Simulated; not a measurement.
Problem. GeMo$_{3}$ (A15 (Cr3Si type), Pm-3n) is relaxed with DFT-PBE with PAW potentials. What lattice parameters of the conventional cell result?

Solution. a = 4.959 Å.

Problem. Is it a metal or does it have a gap at this level?

Solution. No gap at this level.

The workflow started from a Materials Project entry (that database holds measured and hypothetical structures alike); the Crystallography Open Database copy checked does not list it. Whether it is the stable phase at ambient conditions was not checked. Symmetry was held in the PBE relaxation; its stability against distortions is not shown here. No spin polarisation was allowed. Spin–orbit coupling is left out wherever it is not named.

Potentials: the earlier of the program's two PAW sets.
